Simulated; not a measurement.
A sound run on NiBi (P63/mmc), total moment held at 0.3 μB (DFT, PBEsol, PAW with the program's default frozen-core files, scalar-relativistic):

```yaml
crystal:
  lattice:
    - [4.1179380196, 0.0, 0.0]
    - [-2.0589690098, 3.5662389362, 0.0]
    - [0.0, 0.0, 5.24380966]
  atoms:
    - { symbol: Ni, position: [0.0, 0.0, 0.5], spin: 0.15 }
    - { symbol: Ni, position: [0.0, 0.0, 0.0], spin: 0.15 }
    - { symbol: Bi, position: [0.3333333333, 0.6666666667, 0.25] }
    - { symbol: Bi, position: [0.6666666667, 0.3333333333, 0.75] }
magnetization:
  spin_polarized: true
  initial_magnetization: 0.3
  spin_locking: { lock_magnetization: hard }
kpoints:
  mp_grid: { grid: [10, 10, 7] }
scf:
  occupations: { method: fermi_dirac, width: 0.05 }
  lower_state_search: "off"
hamiltonian:
  xc: pbesol
  pseudopotentials: { kind: paw }
output:
  forces: true
  stress: true
  eigenvalues: true
```

It converged in 13 iterations. Site moments (μB): Ni1 0.12, Ni2 0.12, Bi3 0.01, Bi4 0.01. Cell moment 0.30 μB. Pressure -2.06 GPa.

The input is then changed, output keys apart:

```diff
+  algorithm: density_mixing
+basis:
+  ecutrho_ratio: 4
```

Q: What does the program do with it?

A: The run converged. Free energy -36094.1367 eV against -36094.1367 eV, cell moment 0.30 μB, pressure -2.06 GPa. The change did no harm here: the energy is that of the sound run to 1 meV per atom.
```
Warning: output.stress: scf.convergence.dr2_threshold = 1e-7 eV (the SCF's general default) is looser than the 4e-10 eV advised for a printed stress (1e-10 eV for each atom of the cell: 4). What an SCF threshold leaves in a stress goes as its square root, and in the free energy as the threshold itself, and one threshold admits the most on a small cell: of the crystals measured, under no hybrid fun …
Engine: dft
Pseudopotentials: kind: paw
Pseudopotential: Ni, paw, valence charge 18, recommended cutoff 420 eV (normal), Ni.paw
Pseudopotential: Bi, paw, valence charge 15, recommended cutoff 420 eV (normal), Bi.paw
Functional definition: PBEsol
  exchange = pbesol_x
  correlation = pbesol_c
Crystal: 4 atoms, lattice volume = 77.008 Å³
Basis set: ecut = 420 eV, 1481 PW (Γ), exchange–correlation on 60×60×72 points (8 copies of the dense FFT grid, shifted against one another)
Bands: 40, of which v1, the nominal top of the filled ones, is band 33 counted from 1 (32 counted from 0)
Symmetry: 24 space group operations
Space group: P63/mmc (ITA 194), of the structure as read, at distance tolerance 4.3e-5 Å
Magnetic group: BNS 194.263 (UNI 1493), of the structure as read, at distance tolerance 4.3e-5 Å
k-points: 56 of 700
[...]
  atom   2  Ni     0.00000000    -0.00000000     0.00000000
  atom   3  Bi    -0.00000000    -0.00000000     0.00000000
  atom   4  Bi     0.00000000     0.00000000     0.00000000
  max |Σ_I F_I| component: 4.63e-18 eV/Å
--- Stress (GPa, compression-positive) ---
       -1.713812       0.000000       0.000000
        0.000000      -1.713812      -0.000000
        0.000000      -0.000000      -2.742344
  P = ⅓ Tr σ = -2.0567 GPa (-20.567 kbar)
--- Band table (eV; the first three rows and the last of 112) ---
  k-point 0 ↑: bands = ["-88.0342", "-88.0285", "-48.6485", "-48.5937", "-48.5937", "-48.5876", "-48.5876", "-48.5812", "-8.1377", "-8.1377", "-8.0976", "-8.0556", "-8.0556", "-8.0518", "-8.0518", "-8.0479", "-8.0080", "-8.0080", "1.1557", "4.8029", "9.0423", "11.2115", "11.2115", "11.8253", "12.5123", "12.5123", "12.9740", "12.9740", "13.5738", "13.5738", "14.6862", "15.4316", "15.4316", "17.0431 …
  k-point 1 ↑: bands = ["-88.0339", "-88.0288", "-48.6452", "-48.5934", "-48.5934", "-48.5879", "-48.5879", "-48.5845", "-8.1367", "-8.1367", "-8.0948", "-8.0614", "-8.0614", "-8.0500", "-8.0500", "-8.0499", "-8.0051", "-8.0051", "1.2628", "4.4201", "9.5540", "11.2799", "11.2799", "11.9006", "12.5527", "12.5527", "12.8652", "12.8652", "13.4639", "13.4639", "14.5310", "15.6236", "15.6236", "17.0309 …
  k-point 2 ↑: bands = ["-88.0331", "-88.0296", "-48.6359", "-48.5939", "-48.5926", "-48.5926", "-48.5887", "-48.5887", "-8.1319", "-8.1319", "-8.0870", "-8.0817", "-8.0817", "-8.0559", "-8.0365", "-8.0365", "-8.0035", "-8.0035", "1.5814", "3.6242", "10.6940", "11.4783", "11.4783", "12.0966", "12.5622", "12.5622", "12.6675", "12.6675", "13.2568", "13.2568", "14.2005", "16.0449", "16.0477", "16.047 …
  k-point 55 ↓: bands = ["-87.8977", "-87.8965", "-48.4755", "-48.4754", "-48.4741", "-48.4740", "-48.4618", "-48.4468", "-8.1086", "-8.1078", "-8.0995", "-8.0591", "-8.0421", "-8.0327", "-8.0273", "-8.0249", "-8.0118", "-8.0094", "3.7163", "3.8258", "9.4406", "9.5844", "10.0869", "10.6810", "12.4228", "12.4530", "12.8707", "13.0653", "13.0657", "13.1525", "13.4732", "13.4930", "13.6934", "13.7841 …
```

Time and hardware: two timed runs behind this (inputs of 4 atoms) took 12 s of wall time each, on 2 threads of Arm Neoverse V2. Launch command: `dft run input.yaml --threads 2 --pin off --max-ram 6144MiB --backend cpu --events-out ev --progress --plain --runs-dir out`. The hosts were shared with other jobs. The program was a development build.
